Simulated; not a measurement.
A starting guess for ZrO₂:

```xyz
6
Lattice="4.9054 0.0000 0.0000 0.0000 4.9054 0.0000 0.0000 0.0000 3.1591" Properties=species:S:1:pos:R:3 pbc="T T T"
Zr     0.0000     0.0000     0.0000
Zr     2.4527     2.4527     1.5796
O      1.4960     1.4960     0.0000
O      3.9487     0.9568     1.5796
O      0.9568     3.9487     1.5796
O      3.4095     3.4095     0.0000
```

Problem. What pressure and largest force component does PBEsol in a plane-wave PAW code find here?

Solution. 2.3 GPa and 0.06 eV/Å.

Problem. Cell and atoms are relaxed under the start's symmetry. What changes?

Solution. The volume grows by 0.3 % and the energy changes by -10 meV/atom; space group P4_2/mnm. Structure at the end of this first relaxation, on a coarse k-mesh:
```xyz
6
Lattice="4.8515 0.0000 0.0000 0.0000 4.8515 0.0000 0.0000 0.0000 3.2400" Properties=species:S:1:pos:R:3 pbc="T T T"
Zr     0.0000     0.0000     0.0000
Zr     2.4257     2.4257     1.6200
O      1.4831     1.4831     0.0000
O      3.9088     0.9426     1.6200
O      0.9426     3.9088     1.6200
O      3.3684     3.3684     0.0000
```

The cell is a constructed one: a structure type filled with these elements; the Crystallography Open Database copy checked does not list it. It is not the phase usual at ambient conditions (space group No. 14). Symmetry was held in the PBEsol relaxation; its stability against distortions is not shown here. No spin polarisation was allowed.

Potentials: the later of the program's two PAW sets.
